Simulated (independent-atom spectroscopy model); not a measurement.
**X-ray reflectivity of TiO₂ / Ag / Sn / MgO**

Calculated: specular X-ray reflectivity by Parratt recursion with Névot-Croce roughness and Henke factors; no beam divergence or background; θ is the grazing angle of incidence, not 2θ. Photon energy 6930.3 eV; layers from the top.

```tsv
layer	density (g/cm³)	thickness (nm)	roughness of its top (nm)
TiO₂	3.6	9.8	0.75
Ag	10.42	54.3	0.26
Sn	6.45	3.68	0.98
MgO	3.58	substrate	0.64
```

(θ (°), log₁₀ R): (0.070, -0.01), (0.090, -0.02), (0.110, -0.02), (0.130, -0.03), (0.150, -0.03), (0.170, -0.03), (0.190, -0.04), (0.210, -0.05), (0.230, -0.05), (0.250, -0.06), (0.270, -0.07), (0.290, -0.09), (0.310, -0.10), (0.330, -0.12), (0.350, -0.15), (0.370, -0.19), (0.390, -0.24), (0.410, -0.30), (0.430, -0.38), (0.450, -0.46), (0.470, -0.51), (0.490, -0.56), (0.510, -0.64), (0.530, -0.76), (0.550, -0.87), (0.570, -0.98), (0.590, -1.07), (0.610, -1.15), (0.630, -1.29), (0.650, -1.34), (0.670, -1.47), (0.690, -1.63), (0.710, -1.69), (0.730, -1.84), (0.750, -2.07), (0.770, -2.18), (0.790, -2.29), (0.810, -2.52), (0.830, -2.73), (0.850, -2.75), (0.870, -2.71), (0.890, -2.72), (0.910, -2.77), (0.930, -2.70), (0.950, -2.57), (0.970, -2.53), (0.990, -2.59), (1.010, -2.59), (1.030, -2.50), (1.050, -2.50), (1.070, -2.61), (1.090, -2.66), (1.110, -2.59), (1.130, -2.63), (1.150, -2.81), (1.170, -2.91), (1.190, -2.84), (1.210, -2.90), (1.230, -3.15), (1.250, -3.34)

The reflectivity stays below one half from 0.41° on. Away from its ends the grid shows 5 minima deeper than 0.02 in log₁₀ R, and log₁₀ R is -3.3 at 1.25°. Above the critical angle this step would barely resolve the fastest fringes.
